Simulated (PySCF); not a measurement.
A molecule has these computed properties:

- orbital gap (ωB97X/def2-TZVPD, PySCF; gas phase, geometry PBE0-D3(BJ)/def2-TZVP): 9.84 eV
- mean static polarisability (PBE0/def2-TZVPD, PySCF; gas phase, geometry PBE0-D3(BJ)/def2-TZVP): 43.6 bohr³
- dipole moment (ωB97X/def2-TZVPD, PySCF; gas phase, geometry PBE0-D3(BJ)/def2-TZVP): 1.06 D
- dipole moment (PBE0/def2-TZVPD, PySCF; gas phase, geometry PBE0-D3(BJ)/def2-TZVP): 1.04 D
- highest occupied level (PBE0/def2-TZVPD, PySCF; gas phase, geometry PBE0-D3(BJ)/def2-TZVP): -8.04 eV
- highest occupied level (ωB97X/def2-TZVPD, PySCF; gas phase, geometry PBE0-D3(BJ)/def2-TZVP): -10.32 eV
- mean static polarisability (ωB97X/def2-TZVPD, PySCF; gas phase, geometry PBE0-D3(BJ)/def2-TZVP): 43.5 bohr³
- orbital gap (PBE0/def2-TZVPD, PySCF; gas phase, geometry PBE0-D3(BJ)/def2-TZVP): 5.44 eV

Task: To which candidate do these values belong?
A) CClF2 (SMILES F[C](F)Cl, multiplicity 2)
B) FZn+ (SMILES [F][Zn+])
C) CH4Si (SMILES C[SiH])
D) ClFSi (SMILES F[Si]Cl)

Result: D, ClFSi (SMILES F[Si]Cl). The others differ: CH4Si (SMILES C[SiH]) has orbital gap 3.76 eV (PBE0/def2-TZVPD, PySCF; gas phase, geometry B3LYP-D3(BJ)/def2-TZVP) and highest occupied level -6.33 eV (PBE0/def2-TZVPD, PySCF; gas phase, geometry B3LYP-D3(BJ)/def2-TZVP); CClF2 (SMILES F[C](F)Cl, multiplicity 2) has dipole moment 0.38 D (ωB97X/def2-TZVPD, PySCF; gas phase, geometry B3LYP-D3(BJ)/def2-TZVP) and mean static polarisability 30.5 bohr³ (ωB97X/def2-TZVPD, PySCF; gas phase, geometry B3LYP-D3(BJ)/def2-TZVP); FZn+ (SMILES [F][Zn+]) has mean static polarisability 14.2 bohr³ (PBE0/def2-TZVPD, PySCF; gas phase, geometry B3LYP-D3(BJ)/def2-TZVPD) and highest occupied level -17.03 eV (PBE0/def2-TZVPD, PySCF; gas phase, geometry B3LYP-D3(BJ)/def2-TZVPD).
